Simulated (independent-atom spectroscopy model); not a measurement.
Simulated without chemical shifts from Dirac-Slater cross sections, dipole angular factors and TPP-2M paths; analyser transmission is flat. The TPP-2M gap parameter is set to 0, which shortens the paths if the solid is an insulator. At this photon energy non-dipole terms are ignored and TPP-2M is extrapolated. Listed are full shells bound by more than 14 eV, with kinetic energy above 150 eV and area above 1 % of the strongest (a doublet is listed only if both partners pass the cuts on binding and kinetic energy, and then whole if its stronger partner passes 1 %); Auger lines and the 2s levels of N, O and F are left out, and shallow levels are bands in real solids. Conditions: photon energy 9251.7 eV, 45° between source and analyser; density 1.944 g/cm³.

**Question.** Every element of the compound shows at least one peak. Which elements are present, and in what ratio?

```csv
binding energy (eV),relative intensity
111.5,100.0
188.0,69.8
```

In this model the signal per atom, relative to the largest, is 0.358 for the peak at 111.5, 1.00 for the peak at 188.0.

**Answer.** Be₄B. Assignments: 111.5 Be 1s, 188.0 B 1s. Intensity over signal per atom gives Be 100.0/0.358 ≈ 280, B 69.8/1.00 ≈ 70, in the ratio 4 : 1.
